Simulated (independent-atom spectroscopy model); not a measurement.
Electron backscattering and penetration of Cs₂LiDyCl₆

Material: Cs₂LiDyCl₆, density 3.592 g/cm³ (from a DFT-relaxed cell). Monte Carlo simulation with 6000 electron tracks, free-atom Dirac elastic cross sections and the Joy-Luo stopping power; no straggling, secondaries or channelling.

Beam tilt 0° from the normal.

```
beam (keV)  backscatter coefficient  mean exit energy / beam energy  depth holding 99 % of tracks (nm)  median deposition depth (nm)  radius holding 90 % of exits (nm)
        15                     0.36                            0.72                               1700                           500                                890
        20                     0.36                            0.71                               2600                           780                               1400
        30                     0.35                            0.72                               5200                          1600                               2800
```

Run: 2.4 s of CPU time on 1 thread of Intel(R) Xeon(R) Processor @ 2.60GHz (shared host), peak memory 0.87 GiB.
